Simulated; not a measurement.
Relaxed-ion elastic tensor of KF (CsCl type, Pm-3m) in GPa (Voigt order), plane-wave PAW PBEsol; density 3.01 g/cm³, 16.03 Å³ per atom.

```
99.8   8.2   8.2   0.0   0.0   0.0
 8.2  99.8   8.2   0.0   0.0   0.0
 8.2   8.2  99.8   0.0   0.0   0.0
 0.0   0.0   0.0   8.6   0.0   0.0
 0.0   0.0   0.0   0.0   8.6   0.0
 0.0   0.0   0.0   0.0   0.0   8.6
```

Task: Is the crystal mechanically stable?

Result: Yes: the smallest eigenvalue of C is 8.6 GPa.

Task: Work out the Voigt, Reuss and Hill averages.

Result: K_V = 38.7, K_R = 38.7, K_H = 38.7; G_V = 23.5, G_R = 12.8, G_H = 18.2 GPa.

Task: Give Young's modulus, Poisson's ratio, Pugh's ratio and the universal anisotropy index.

Result: E = 9KG/(3K + G) = 47.1 GPa; ν = 0.30; K/G = 2.13 (ductile by the Pugh limit of 1.75); A_U = 5G_V/G_R + K_V/K_R − 6 = 4.18.

Task: Estimate the sound speeds and the Debye temperature.

Result: v_l = √((K + 4G/3)/ρ) = 4570 m/s, v_t = √(G/ρ) = 2460 m/s, mean 2740 m/s; Θ = (h/k)(3n/4πV)^(1/3) v_m = 324 K.

Task: Give the Zener ratio and Young's modulus along [100], [110] and [111].

Result: A = 2C44/(C11 − C12) = 0.19; 1/E = S11 − 2(S11 − S12 − S44/2)Γ with Γ = 0, 1/4, 1/3 gives 98.6, 29.8, 24.1 GPa.

Task: Solve the Christoffel equation for the three sound speeds along [100], [110], [111].

Result: Eigenvalues of C_ijkl n_j n_l equal ρv². In km/s, slowest first: [100] 1.70, 1.70, 5.76; [110] 1.70, 3.90, 4.56; [111] 3.33, 3.33, 4.09.

The workflow started from a Materials Project entry (that database holds measured and hypothetical structures alike); the Crystallography Open Database copy checked does not list it. It is not the phase usual at ambient conditions (space group No. 225). The cell was relaxed with PBEsol under the symmetry of its start; whether a distortion lowers the energy is not shown.

Potentials: the later of the program's two PAW sets.
